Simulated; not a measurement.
Cr2C in space group P4/nmm (No. 129; Cr on 2a, Cr on 2c, C on 2c) at seven volumes, DFT-PBEsol with PAW potentials, shape and atoms relaxed at each. One row is withheld.

```json
[
 {"V (Å³/atom)": "8.080", "P (GPa)": "38.53"},
 {"V (Å³/atom)": "8.346", "P (GPa)": "23.62"},
 {"V (Å³/atom)": "8.613", "P (GPa)": "10.90"},
 {"V (Å³/atom)": "8.879", "P (GPa)": "0.02"},
 {"V (Å³/atom)": "9.145", "P (GPa)": "?"},
 {"V (Å³/atom)": "9.412", "P (GPa)": "-17.20"},
 {"V (Å³/atom)": "9.678", "P (GPa)": "-23.95"}
]
```

### Question
Fit the shown pressures and predict the withheld one.

### Answer
P = (3/2)B₀(x^(7/2) − x^(5/2))[1 + (3/4)(B′ − 4)(x − 1)] with x = (V₀/V)^(2/3). Least squares on the six rows gives V₀ = 8.880 Å³/atom, B₀ = 334 GPa, B′ = 4.24. At V = 9.145, x = 0.9806 and P = -9.23 GPa. The run itself gave -9.27 GPa.

A made-up cell: these elements were put on the sites of a structure type; neither database checked (COD, Materials Project) lists it. Its standing as an ambient phase is unchecked. The PBEsol relaxation kept the symmetry of its start; of distortions, only those at the zone centre were tested. The workflow began spin-polarised and lost its moments.

Potentials: the earlier of the program's two PAW sets. The files were generated under PBE; for other functionals the program regenerates the frozen cores, and for LDA and PBEsol the local potential too.
